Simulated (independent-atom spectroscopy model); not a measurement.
## Angle-resolved photoemission from 0.96 nm La on SiO₂

Model calculation of the angle-resolved photoelectron peak ratio of a uniform film on a substrate, with effective attenuation lengths from TPP-2M inelastic mean free paths (nominal band gaps) corrected for elastic scattering by the single-scattering albedo, Dirac-Hartree-Slater cross sections, magic-angle geometry in the dipole approximation. Angles are from the surface normal. Film La (5.47 g/cm³) on SiO₂ (2.2 g/cm³), photon energy 1486.7 eV, peaks La 3d5/2 (film) and O 1s (substrate).

Attenuation lengths: 1.24 nm for the film peak in the film, 1.67 nm for the substrate peak in the film and 2.59 nm in the substrate.

The ratio is R = R∞·[1 − exp(−d/(L_f cos θ))]/exp(−d/(L_s cos θ)), with L_f and L_s the first two lengths and R∞ = 2.416 the ratio of the bulk signals, which holds the third.

```
emission angle (°)  film/substrate ratio
                 0                  2.32
                10                  2.36
                20                  2.50
                30                  2.78
                40                  3.26
                45                  3.63
                50                  4.14
                55                  4.88
```
